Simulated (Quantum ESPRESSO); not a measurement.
# Electric field gradients in K2NaCl3

```
CELL_PARAMETERS angstrom
      4.27397     0.00000     0.00000
     -2.13699     3.70137     0.00000
      0.00000     0.00000    10.57067
ATOMIC_POSITIONS crystal
  K  0.33333 0.66667 0.67902
  K  0.66667 0.33333 0.32098
  Na 0.00000 0.00000 0.00000
  Cl 0.33333 0.66667 0.14299
  Cl 0.66667 0.33333 0.85701
  Cl 0.00000 0.00000 0.50000
```
Geometry: a computed entry of the Materials Project; it was not checked against measured cells. It is K2NaCl3 in P-3m1; whether this form has been observed was not checked. Stability against distortions was not tested.

Principal values are ordered |Vxx| ≤ |Vyy| ≤ |Vzz|, η = (Vxx − Vyy)/Vzz, and C_Q = eQVzz/h is given by its size. Cores are frozen. Against all-electron runs on small test molecules, this scheme's |Vzz| missed by +10 % on K, −3 to −9 % on Cl. Na had no test against all-electron runs. Static lattice: thermal averaging is not included.

Quadrupole moments taken as inputs (sizes, barn, from the tables of PySCF and pymatgen): ³⁹K 0.0585, ²³Na 0.104, ³⁵Cl 0.0817.

### Question
What do the calculations give at each independent site (field gradients by a PBE PAW density (pw.x of a modified build of Quantum ESPRESSO, JTH datasets) with the all-electron reconstruction of Petrilli and co-workers, 30 Ha, k-mesh 6×6×2 through Γ)?

### Answer
```
site              site symmetry  Vzz (a.u.)   η_Q  ∣C_Q∣ (MHz)
----------------  -------------  ----------  ----  -----------
K (atoms 1, 2)               3m      -0.068  0.00   0.93 (³⁹K)
Na (atom 3)                 -3m       0.038  0.00  0.93 (²³Na)
Cl1 (atoms 4, 5)             3m      -0.068  0.00  1.30 (³⁵Cl)
Cl2 (atom 6)                -3m       0.087  0.00  1.67 (³⁵Cl)
```
